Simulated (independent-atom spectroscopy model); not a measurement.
**Photoelectron survey of TbSi₂**

Material: TbSi₂, density 6.722 g/cm³ (from a cell in the Crystallography Open Database). Peak areas are calculated for a homogeneous solid (computed cross sections, dipole angular factors, TPP-2M paths, tabulated binding energies of the elements, no chemical shifts). The TPP-2M gap parameter is set to 0, which shortens the paths if the solid is an insulator. At this photon energy non-dipole terms are ignored and TPP-2M is extrapolated. Listed are full shells bound by more than 14 eV, with kinetic energy above 150 eV and area above 1 % of the strongest (a doublet is listed only if both partners pass the cuts on binding and kinetic energy, and then whole if its stronger partner passes 1 %); Auger lines and the 2s levels of N, O and F are left out, and shallow levels are bands in real solids.

Conditions: photon energy 9251.7 eV, 54.7° between source and analyser.

```tsv
binding energy (eV)	assignment	relative intensity
22.6	Tb 5p3/2	1.7
28.7	Tb 5p1/2	1.1
45.6	Tb 5s	1.5
149.7	Si 2s	2.6
150.5	Tb 4d	9.2
284.1	Tb 4p3/2	12.9
322.4	Tb 4p1/2	7.7
396.0	Tb 4s	8.4
1241.1	Tb 3d5/2	24.6
1276.9	Tb 3d3/2	18.3
1611.0	Tb 3p3/2	52.8
1768.0	Tb 3p1/2	30.6
1839.0	Si 1s	33.5
1968.0	Tb 3s	29.1
7514.0	Tb 2p3/2	100.0
8252.0	Tb 2p1/2	39.0
8708.0	Tb 2s	15.2
```
